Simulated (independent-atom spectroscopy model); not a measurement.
Calculated by the mixture rule from the Elam, Ravel and Sieber tables (narrow beam).

**Question.** What fraction of a narrow beam of 300 keV photons passes 17 mm of ThV₂H₄O₉ (density 4.062 g/cm³)?

**Answer.** The formula mass is 481.9 g/mol (xraylib weights).

```
element  atoms  mass fraction  μ/ρ (cm²/g)   product
     Th      1         0.4814       0.4939    0.2378
      V      2         0.2114       0.1034   0.02185
      H      4         0.0084       0.2112  0.001771
      O      9         0.2988       0.1070   0.03196
```

The sum is μ/ρ = 0.2934 cm²/g, so μ = 1.192 cm⁻¹ and the transmission is exp(−μt) = 0.132.
